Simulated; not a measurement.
Monolayer W$_{2}$CF$_{2}$ (M2XT2 MXene (fcc sites)-type, P-3m1 in the vacuum cell, 5 atoms) under equal strain ε along x and y, atoms relaxed, r²SCAN+D4 (plane waves, PAW). Strained cells keep size and symmetry, so buckling is not allowed; words on stability below refer to the unstrained layer.

```
ε (%)  tension xx (N/m)
-----  ----------------
-4               -16.17
-2                    ?
0                  0.01
2                  6.58
4                 10.43
```

Question: Fit the shown tensions and predict the withheld one.

Answer: A parabola gives σ = 0.29 + 334.8ε + (-1945)ε² N/m, whose slope at ε = 0 is only a rough estimate of C11 + C12. At ε = -0.02 that is -7.18 N/m. The run itself gave -4.76 N/m, so the fit misses widely: the tension of this layer does not follow one parabola over this range of strain.

The layer was typed in or built on a layer type; whether it exists free-standing was not checked. Symmetry was held in the r²SCAN+D4 relaxation; its stability against distortions is not shown here. No spin polarisation was allowed. No Hubbard U is applied. Spin–orbit coupling is left out wherever it is not named.

Potentials: the later of the program's two PAW sets.
